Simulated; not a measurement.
Mo5SiB2 (space group I4/mcm)

```yaml
crystal:
  lattice:
    - [-2.99907, 2.99907, 5.51038]
    - [2.99907, -2.99907, 5.51038]
    - [2.99907, 2.99907, -5.51038]
  atoms:
    - { symbol: Si, position: [0.75000, 0.75000, 0.00000] }
    - { symbol: Si, position: [0.25000, 0.25000, 0.00000] }
    - { symbol: B, position: [0.37852, 0.87852, 0.25703] }
    - { symbol: B, position: [0.62148, 0.12148, 0.74297] }
    - { symbol: B, position: [0.87852, 0.62148, 0.50000] }
    - { symbol: B, position: [0.12148, 0.37852, 0.50000] }
    - { symbol: Mo, position: [0.00000, 0.00000, 0.00000] }
    - { symbol: Mo, position: [0.50000, 0.50000, 0.00000] }
    - { symbol: Mo, position: [0.80363, 0.97506, 0.50000] }
    - { symbol: Mo, position: [0.19637, 0.02494, 0.50000] }
    - { symbol: Mo, position: [0.97506, 0.47506, 0.17142] }
    - { symbol: Mo, position: [0.02494, 0.52494, 0.82858] }
    - { symbol: Mo, position: [0.47506, 0.30363, 0.50000] }
    - { symbol: Mo, position: [0.52494, 0.69637, 0.50000] }
    - { symbol: Mo, position: [0.30363, 0.80363, 0.82858] }
    - { symbol: Mo, position: [0.69637, 0.19637, 0.17142] }
```

The slice is a (1 0 -1) plane (indices of the conventional cell) through the point (0.750, 0.750, 0.000) (fractional), spanned by u = [101] and v = [121] in vectors of this cell: u (6.00 Å) and v (12.55 Å, at 90° to u). It covers one period; positions are fractions (u, v).

These are PBEsol (plane waves to 420 eV, PAW, scalar-relativistic) values and carry that method's errors. k mesh 9×9×9. Inside the PAW spheres the values are not all-electron values, and peaks at nuclei hang on which shells count as valence. Mo5SiB2 is run without spin polarisation. Mo5SiB2 was relaxed with its symmetry unable to fall.

**Question.** Sketch the valence electron density on this plane as a map.

**Answer.** 
| v \ u | 0.00 | 0.15 | 0.31 | 0.46 | 0.62 | 0.77 | 0.92 |
|---|---|---|---|---|---|---|---|
| 0.93 | -0.4 | -0.4 | 0.4 | -0.2 | -0.7 | -0.6 | -0.4 |
| 0.86 | -0.5 | -0.4 | 0.8 | 0.1 | -0.5 | -0.5 | -0.4 |
| 0.79 | -0.4 | -0.4 | -0.4 | -0.4 | -0.2 | -0.4 | -0.5 |
| 0.71 | -0.4 | -0.2 | -0.5 | -0.4 | -0.4 | -0.5 | -0.4 |
| 0.64 | -0.3 | -0.5 | -0.5 | -0.5 | -0.5 | 0.7 | 0.5 |
| 0.57 | -0.5 | -0.7 | -0.6 | -0.4 | -0.4 | 0.2 | 0.0 |
| 0.50 | -0.7 | -0.6 | -0.5 | -1.0 | -0.4 | -0.6 | -0.7 |
| 0.43 | -0.5 | -0.7 | -0.6 | -0.4 | -0.4 | 0.2 | 0.0 |
| 0.36 | -0.3 | -0.5 | -0.5 | -0.5 | -0.5 | 0.7 | 0.5 |
| 0.29 | -0.4 | -0.2 | -0.5 | -0.4 | -0.4 | -0.5 | -0.4 |
| 0.21 | -0.4 | -0.4 | -0.4 | -0.4 | -0.2 | -0.4 | -0.5 |
| 0.14 | -0.5 | -0.4 | 0.8 | 0.1 | -0.5 | -0.5 | -0.4 |
| 0.07 | -0.4 | -0.4 | 0.4 | -0.2 | -0.7 | -0.6 | -0.4 |
| 0.00 | -1.3 | -0.4 | -0.6 | -0.7 | -0.7 | -0.5 | -0.6 |

Values: log₁₀ of the valence density in e/Å³. The scale is logarithmic, as a density can span decades between atoms and voids.
